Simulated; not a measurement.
A run. Input:

Input:
```yaml
crystal:
  lattice:
    - [3.9481518433, 0.0, 0.0]
    - [0.0, 3.9481518433, 0.0]
    - [0.0, 0.0, 3.9481518433]
  atoms:
    - { symbol: Ti, position: [0.0, 0.0, 0.0] }
    - { symbol: Pt, position: [0.0, 0.5, 0.5] }
    - { symbol: Pt, position: [0.5, 0.0, 0.5] }
    - { symbol: Pt, position: [0.5, 0.5, 0.0] }
kpoints:
  mp_grid: { grid: [10, 10, 10] }
basis: { xc_grid: 2 }
hamiltonian:
  xc: pbe
  pseudopotentials: { kind: paw }
scf:
  occupations: { method: gaussian, width: 0.1 }
relax:
  f_tol: 0.01
  max_steps: 60
  cell: { stress_tol: 0.015 }
output: { eigenvalues: true }
```

Output (shortened):

```
Pseudopotential: Ti, paw, valence charge 12
Pseudopotential: Pt, paw, valence charge 18
Functional definition: PBE
Crystal: 4 atoms, lattice volume = 61.543 Å³
Basis set: ecut = 420 eV, 1213 PW (Γ), exchange–correlation on 54×54×54 points (8 copies of the dense FFT grid, shifted against one another)
Bands: 40, of which v1, the nominal top of the filled ones, is band 33 counted from 1 (32 counted from 0)
Symmetry: 48 space group operations
Space group: Pm-3m (ITA 221), of the structure as read, at distance tolerance 3.9e-5 Å
k-points: 56 of 1000
SCF iter   1: F=—  HF=-40072.159085 eV  |F-HF|=—  |Δ(HF+E_count)|=         —  Δρ=1.42e-2  dr2=1.81e-1  ethr=1.77e-3  ⟨swp⟩=5.0  Hψ=6989  notcnv=0
preconditioner: auto → Kerker (q_TF=auto, 2.760 Å⁻¹)
SCF iter   2: F=—  HF=-40072.150601 eV  |F-HF|=—  |Δ(HF+E_count)|=   8.48e-3  Δρ=7.37e-3  dr2=5.28e-2  ethr=2.74e-4  ⟨swp⟩=2.0  Hψ=2877  notcnv=0  defer=19
SCF iter   3: F=—  HF=-40072.146563 eV  |F-HF|=—  |Δ(HF+E_count)|=   4.04e-3  Δρ=7.54e-4  dr2=1.69e-4  ethr=8.00e-5  ⟨swp⟩=1.5  Hψ=2256  notcnv=0  defer=19
SCF iter   4: F=—  HF=-40072.146601 eV  |F-HF|=—  |Δ(HF+E_count)|=   3.76e-5  Δρ=2.02e-4  dr2=4.46e-5  ethr=2.56e-7  ⟨swp⟩=2.1  Hψ=3288  notcnv=0  defer=19
SCF iter   5: F=—  HF=-40072.146663 eV  |F-HF|=—  |Δ(HF+E_count)|=   6.24e-5  Δρ=4.15e-5  dr2=7.98e-7  ethr=6.76e-8  ⟨swp⟩=1.6  Hψ=2231  notcnv=0  defer=19
SCF iter   6: F=-40072.146663 eV  HF=-40072.146663 eV  |F-HF|=4.21e-8  |Δ(HF+E_count)|=   2.63e-9  Δρ=8.25e-6  dr2=6.38e-8  ethr=1.52e-10  ⟨swp⟩=7.3  Hψ=8460  notcnv=0
SCF 1 converged in 6 iterations: F = -40072.146663 eV  dr2 = 6.38e-8
relax step   1: F+E_penalty+E_count = -40072.14666311 eV  Δ(F+E_penalty+E_count) = +0.000e0 eV  max|allowed force component| = 0.0 eV/Å  Δτ_max = 0.0000 Å  P = -0.030 GPa  Ω = 61.543 Å³  (6 SCF iters, dr2 threshold 1.00e-7 eV, accepted)
Crystal: 4 atoms, lattice volume = 61.522 Å³
iter 1 solved again at ethr=3.48e-8 eV; its pass at ethr=3.10e-3 eV (dr2=2.30e-5 eV) is discarded
SCF iter   1: F=—  HF=-40072.146604 eV  |F-HF|=—  |Δ(HF+E_count)|=         —  Δρ=1.36e-4  dr2=2.31e-5  ethr=3.48e-8  ⟨swp⟩=1.0  Hψ=6821  notcnv=0
preconditioner: auto → Kerker (q_TF=auto, 2.760 Å⁻¹)
SCF iter   2: F=—  HF=-40072.146674 eV  |F-HF|=—  |Δ(HF+E_count)|=   6.94e-5  Δρ=7.32e-5  dr2=7.21e-6  ethr=3.48e-8  ⟨swp⟩=1.0  Hψ=2240  notcnv=0
SCF iter   3: F=—  HF=-40072.146666 eV  |F-HF|=—  |Δ(HF+E_count)|=   7.37e-6  Δρ=8.60e-6  dr2=6.94e-8  ethr=1.09e-8  ⟨swp⟩=1.0  Hψ=2240  notcnv=0
SCF iter   4: F=—  HF=-40072.146670 eV  |F-HF|=—  |Δ(HF+E_count)|=   3.96e-6  Δρ=1.81e-6  dr2=1.71e-9  ethr=1.05e-10  ⟨swp⟩=2.0  Hψ=3148  notcnv=0
iter 5 did not close the SCF: its close was put off for the readings that it lacked (scf_convergence_deferred on its scf_iter line)
SCF iter   5: F=-40072.146670 eV  HF=-40072.146670 eV  |F-HF|=1.02e-10  |Δ(HF+E_count)|=  2.91e-11  Δρ=5.05e-7  dr2=2.01e-10  ethr=2.59e-12  ⟨swp⟩=2.9  Hψ=4481  notcnv=0
SCF iter   6: F=-40072.146670 eV  HF=-40072.146670 eV  |F-HF|=1.46e-11  |Δ(HF+E_count)|=  5.82e-11  Δρ=1.18e-7  dr2=1.31e-11  ethr=1.00e-12  ⟨swp⟩=2.0  Hψ=6308  notcnv=0
SCF 2 converged in 6 iterations: F = -40072.146670 eV  dr2 = 1.31e-11
relax step   2: F+E_penalty+E_count = -40072.14667024 eV  Δ(F+E_penalty+E_count) = -7.129e-6 eV  max|allowed force component| = 0.0 eV/Å  Δτ_max = 0.0000 Å  P = +0.052 GPa  Ω = 61.522 Å³  energy of the carried Pulay correction = +8.526e-6 eV  (6 SCF iters, …
Crystal: 4 atoms, lattice volume = 61.536 Å³
iter 1 solved again at ethr=1.49e-8 eV; its pass at ethr=3.10e-3 eV (dr2=9.81e-6 eV) is discarded
SCF iter   1: F=—  HF=-40072.146598 eV  |F-HF|=—  |Δ(HF+E_count)|=         —  Δρ=8.83e-5  dr2=9.86e-6  ethr=1.49e-8  ⟨swp⟩=1.0  Hψ=6818  notcnv=0
preconditioner: auto → Kerker (q_TF=auto, 2.760 Å⁻¹)
SCF iter   2: F=—  HF=-40072.146667 eV  |F-HF|=—  |Δ(HF+E_count)|=   6.89e-5  Δρ=4.82e-5  dr2=3.20e-6  ethr=1.49e-8  ⟨swp⟩=1.0  Hψ=2240  notcnv=0
SCF iter   3: F=—  HF=-40072.146667 eV  |F-HF|=—  |Δ(HF+E_count)|=   3.38e-8  Δρ=5.43e-6  dr2=2.61e-8  ethr=4.85e-9  ⟨swp⟩=1.0  Hψ=2240  notcnv=0
SCF iter   4: F=—  HF=-40072.146667 eV  |F-HF|=—  |Δ(HF+E_count)|=   2.31e-9  Δρ=1.29e-6  dr2=1.44e-9  ethr=3.96e-11  ⟨swp⟩=2.0  Hψ=3167  notcnv=0
SCF iter   5: F=—  HF=-40072.146667 eV  |F-HF|=—  |Δ(HF+E_count)|=  1.31e-10  Δρ=3.68e-7  dr2=1.08e-10  ethr=2.18e-12  ⟨swp⟩=2.6  Hψ=3729  notcnv=0
SCF iter   6: F=—  HF=-40072.146667 eV  |F-HF|=—  |Δ(HF+E_count)|=  2.91e-11  Δρ=1.03e-7  dr2=8.23e-12  ethr=1.00e-12  ⟨swp⟩=1.0  Hψ=2240  notcnv=0
SCF iter   7: F=-40072.146667 eV  HF=-40072.146667 eV  |F-HF|=0.00e0  |Δ(HF+E_count)|=  7.28e-12  Δρ=2.73e-8  dr2=4.97e-13  ethr=1.00e-12  ⟨swp⟩=5.0  Hψ=8308  notcnv=0
SCF 3 converged in 7 iterations: F = -40072.146667 eV  dr2 = 4.97e-13
relax step   3: F+E_penalty+E_count = -40072.14666703 eV  Δ(F+E_penalty+E_count) = -3.918e-6 eV  max|allowed force component| = 0.0 eV/Å  Δτ_max = 0.0000 Å  P =  0.000 GPa  Ω = 61.536 Å³  energy of the carried Pulay correction = +3.118e-6 eV  (7 SCF iters, accepted)
Crystal: 4 atoms, lattice volume = 61.536 Å³
iter 1 solved again at ethr=1.25e-8 eV; its pass at ethr=3.10e-3 eV (dr2=8.23e-6 eV) is discarded
SCF iter   1: F=—  HF=-40072.146596 eV  |F-HF|=—  |Δ(HF+E_count)|=         —  Δρ=1.33e-6  dr2=6.68e-10  ethr=1.25e-8  ⟨swp⟩=4.1  Hψ=13825  notcnv=0
preconditioner: auto → Kerker (q_TF=auto, 2.760 Å⁻¹)
SCF iter   2: F=—  HF=-40072.146667 eV  |F-HF|=—  |Δ(HF+E_count)|=   7.09e-5  Δρ=5.20e-7  dr2=8.18e-11  ethr=1.01e-12  ⟨swp⟩=3.3  Hψ=5309  notcnv=0
SCF iter   3: F=—  HF=-40072.146667 eV  |F-HF|=—  |Δ(HF+E_count)|=    0.00e0  Δρ=3.67e-7  dr2=4.41e-11  ethr=1.00e-12  ⟨swp⟩=1.0  Hψ=2240  notcnv=0
SCF iter   4: F=—  HF=-40072.146667 eV  |F-HF|=—  |Δ(HF+E_count)|=  1.46e-11  Δρ=2.09e-7  dr2=1.58e-11  ethr=1.00e-12  ⟨swp⟩=1.0  Hψ=2240  notcnv=0
SCF iter   5: F=—  HF=-40072.146667 eV  |F-HF|=—  |Δ(HF+E_count)|=  2.91e-11  Δρ=1.20e-7  dr2=5.42e-12  ethr=1.00e-12  ⟨swp⟩=1.0  Hψ=2240  notcnv=0
iter 6 did not close the SCF: its close was put off for the readings that it lacked (scf_convergence_deferred on its scf_iter line)
SCF iter   6: F=-40072.146667 eV  HF=-40072.146667 eV  |F-HF|=0.00e0  |Δ(HF+E_count)|=  2.91e-11  Δρ=5.87e-8  dr2=1.28e-12  ethr=1.00e-12  ⟨swp⟩=1.0  Hψ=2240  notcnv=0
iter 7 did not close the SCF: its close was put off for the readings that it lacked (scf_convergence_deferred on its scf_iter line)
SCF iter   7: F=-40072.146667 eV  HF=-40072.146667 eV  |F-HF|=3.64e-11  |Δ(HF+E_count)|=  1.46e-11  Δρ=1.64e-8  dr2=9.68e-14  ethr=1.00e-12  ⟨swp⟩=1.0  Hψ=2240  notcnv=0
iter 8 did not close the SCF: its close was put off for the readings that it lacked (scf_convergence_deferred on its scf_iter line)
SCF iter   8: F=-40072.146667 eV  HF=-40072.146667 eV  |F-HF|=0.00e0  |Δ(HF+E_count)|=  2.91e-11  Δρ=1.50e-8  dr2=8.13e-14  ethr=1.00e-12  ⟨swp⟩=1.0  Hψ=2240  notcnv=0
iter 9 did not close the SCF: its close was put off for the readings that it lacked (scf_convergence_deferred on its scf_iter line)
SCF iter   9: F=-40072.146667 eV  HF=-40072.146667 eV  |F-HF|=2.18e-11  |Δ(HF+E_count)|=  7.28e-12  Δρ=6.82e-9  dr2=1.70e-14  ethr=1.00e-12  ⟨swp⟩=1.0  Hψ=2240  notcnv=0
SCF iter  10: F=-40072.146667 eV  HF=-40072.146667 eV  |F-HF|=0.00e0  |Δ(HF+E_count)|=  7.28e-12  Δρ=7.54e-11  dr2=3.15e-18  ethr=1.00e-12  ⟨swp⟩=2.0  Hψ=5803  notcnv=0
SCF 4 converged in 10 iterations: F = -40072.146667 eV  dr2 = 3.15e-18
relax step   4: F+E_penalty+E_count = -40072.14666703 eV  Δ(F+E_penalty+E_count) = -7.276e-12 eV  max|allowed force component| = 0.0 eV/Å  Δτ_max = 0.0000 Å  P =  0.000 GPa  Ω = 61.536 Å³  stress off target by 4.68e-4 GPa  SCF on the basis re-selected at this …
basis re-selected at this cell: Δ(F+E_penalty+E_count) = -7.276e-12 eV, ΔP =  0.000 GPa vs the last step
the relaxation is at rest under the 48 symmetry operations that the run kept from its start: a minimum is not shown …
SCF converged after 10 iterations
Stability not checked: this state was not tested for a lower state beside it, because too few of the mixer's solves of this state at the end of the SCF gave a …
Free energy (F): -40072.146667 eV
Harris-Foulkes:  -40072.146667 eV  (|F-HF|=0.00e0)
Internal energy: -40072.140739 eV  (E = F + TS)
E sigma→0 (E₀):  -40072.143703 eV
Entropy (-TS):   -0.005928 eV (-1.482 meV/atom)
Fermi energy:    21.514065 eV
--- Per-component energies (eV) ---
  E_band       = -588.633487
  E_kinetic    = 2185.422387
  E_local      = -5392.504481  (includes V_loc(G=0)·N_el)
  E_nonlocal   = 602.550694
  E_hartree    = 2042.072463
  E_xc         = -885.424252
  E_vxc        = -1033.957483  (∫ρ·V_xc dr)
  E_paw        = -29407.801026  (= ΣΔE_a)
  E_vpaw       = -1034.290263  (= ΣTr[D̂ρ^β])
  E_aug_tail   = 0.000731  (compensation charges beyond the density's cutoff)
  E_ewald      = -9216.457257
  E_smearing   = -0.005928  (= −TS)
  E_closure    = 0.000000  (closes the sum)
  Σ components = -40072.146667   (vs F -40072.146667, Δ=0.00e0)
  [band-id]    e_kinetic+e_local+e_nonlocal+2·e_hartree+e_vxc+e_vpaw+e_augmentation_tail = -588.633487   (vs E_band -588.633487, Δ=5.67e-9)
--- Forces (eV/Å), atoms counted from 1 ---
  atom   1  Ti     0.00000000     0.00000000     0.00000000
  atom   2  Pt     0.00000000     0.00000000     0.00000000
  atom   3  Pt     0.00000000     0.00000000     0.00000000
  atom   4  Pt     0.00000000     0.00000000     0.00000000
  max |Σ_I F_I| component: 0.0 eV/Å
--- Stress (GPa, compression-positive) ---
       -0.000468       0.000000       0.000000
        0.000000      -0.000468       0.000000
        0.000000       0.000000      -0.000468
  P = ⅓ Tr σ = -0.0005 GPa (-0.005 kbar)
--- Band table (eV; the first three rows and the last of 56) ---
  k-point 0: bands = ["-77.4046", "-77.3745", "-77.3745", "-36.6961", "-31.7608", "-31.7608", "-31.7608", "-31.5984", "-31.5984", "-31.5984", "-31.4580", "-31.4580", "-31.4580", "-12.9099", "-12.9099", "-12.9099", "11.6518", "14.4684", "14.8079", "14.8079", …
  k-point 1: bands = ["-77.4040", "-77.3752", "-77.3745", "-36.6962", "-31.7567", "-31.7567", "-31.7539", "-31.5995", "-31.5995", "-31.5987", "-31.4653", "-31.4611", "-31.4611", "-12.9123", "-12.9103", "-12.9103", "11.7804", "14.5486", "14.8524", "14.9143", …
  k-point 2: bands = ["-77.4021", "-77.3770", "-77.3745", "-36.6966", "-31.7451", "-31.7451", "-31.7339", "-31.6031", "-31.6031", "-31.5995", "-31.4863", "-31.4693", "-31.4693", "-12.9186", "-12.9114", "-12.9114", "12.1557", "14.7695", "14.9703", "15.2215", …
  k-point 55: bands = ["-77.3845", "-77.3845", "-77.3845", "-36.6943", "-31.8282", "-31.7498", "-31.7498", "-31.7498", "-31.4961", "-31.4961", "-31.4961", "-31.4535", "-31.4535", "-12.9197", "-12.9197", "-12.9197", "14.3918", "14.3918", "14.3918", "14.7936", …
--- Relaxed structure (3 steps of the walk, 2 accepted, 1 SCFs on fresh bases) ---
  F+E_penalty+E_count = -40072.14666703 eV   max|allowed force component| = 0.0 eV/Å   (the final SCF, on the basis selected at the relaxed cell)
  cell:  # Å, volume = 61.5355 Å³
    - [3.947983280652249, 0.0, 0.0]
    - [0.0, 3.947983280652249, 0.0]
    - [0.0, 0.0, 3.947983280652249]
  atoms:
    - { symbol: Ti, position: [-1.39797999917882e-47, 3.466066113666495e-48, 1.155355371222165e-48] }
    - { symbol: Pt, position: [-1.0283128126490961e-47, 0.49999999999999994, 0.49999999999999994] }
    - { symbol: Pt, position: [0.49999999999999994, -2.3119414742297492e-49, 0.49999999999999994] }
    - { symbol: Pt, position: [0.49999999999999994, 0.49999999999999994, -6.932483466801632e-49] }
```

Cost: very roughly 15 core-seconds on shared cores.

The cell was relaxed with PBE under the symmetry of its start. No spin polarisation was allowed. Scalar-relativistic: spin–orbit coupling is off unless named, which matters more the heavier the elements.

Potentials: the later of the program's two PAW sets.

The program is a plane-wave DFT code.
